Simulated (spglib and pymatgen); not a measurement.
# As2Ru in Pnnm

Space group Pnnm (No. 58); a = 5.4356 Å, b = 6.2059 Å, c = 3.0012 Å, α = β = γ = 90.00°

| atom | site | symmetry | x | y | z |
|---|---|---|---|---|---|
| As | 4g | ..m | 0.1708 | 0.3663 | 0.0000 |
| Ru | 2a | ..2/m | 0.0000 | 0.0000 | 0.0000 |

Question: Expand the sites to the full conventional cell.

Answer: 6 atoms, in fractional coordinates:

```json
[
 {"atom": "As", "x": "0.1708", "y": "0.3663", "z": "0.0000"},
 {"atom": "As", "x": "0.3292", "y": "0.8663", "z": "0.5000"},
 {"atom": "As", "x": "0.6708", "y": "0.1337", "z": "0.5000"},
 {"atom": "As", "x": "0.8292", "y": "0.6337", "z": "0.0000"},
 {"atom": "Ru", "x": "0.0000", "y": "0.0000", "z": "0.0000"},
 {"atom": "Ru", "x": "0.5000", "y": "0.5000", "z": "0.5000"}
]
```

The structure is the DFT-relaxed one (GGA, GGA+U or r2SCAN) of Materials Project entry mp-766. Worked out with spglib and pymatgen to 0.01 Å.
